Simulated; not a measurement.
**Is this MgCdSe2 stable against decomposition?**

Theory: DFT PBE, scalar-relativistic, plane waves, PAW. Settings: cutoff 420 eV, Γ-centred meshes spaced at most about 0.3 Å⁻¹ (2π included), Gaussian smearing. No spin polarisation.

The zero of energy is the elements' standard structures at the same level; no fitted shifts are applied.

All energies are static (0 K, no zero-point motion). The reference form of Se is held partly by dispersion forces, which this level lacks.

The competitors are the elements and 15 reference phases of this chemical system (from databases or known types, among them CdSe, CdSe2, Mg15Cd, Mg2Cd, Mg3Cd, Mg5Cd, Mg5Se, Mg7Cd), relaxed at the same level; other known phases may be missing.

The candidate was reached from: random cell.

Space group R-3m:H (No. 166). a = 4.223 Å, b = 4.223 Å, c = 22.672 Å, α = 90.00°, β = 90.00°, γ = 120.00°
| atom | site | symmetry | x | y | z |
| --- | --- | --- | --- | --- | --- |
| Mg | 3b | -3m | 0.6667 | 0.3333 | 0.8333 |
| Cd | 3a | -3m | 0.0000 | 0.0000 | 0.0000 |
| Se | 6c | 3m | 0.0000 | 0.0000 | 0.8914 |

Question: Where does it stand against these competitors?

Answer: Not stable. Its formation energy is -0.703 eV/atom. The lowest competing mixture at this composition is this:

```csv
phase,space group,source,share of atoms,ΔE_f (eV/atom)
CdSe,F-43m (No. 216),Materials Project,0.5000,-0.633
MgSe,P6_3mc (No. 186),Materials Project,0.5000,-1.261
```

The mixture lies at -0.947 eV/atom, and the candidate lies 0.24 eV/atom above it. The candidate matches no cell in the subsets of the Crystallography Open Database and the Materials Project at hand. A phase this far over the hull is unlikely to be made. It has the delafossite type.
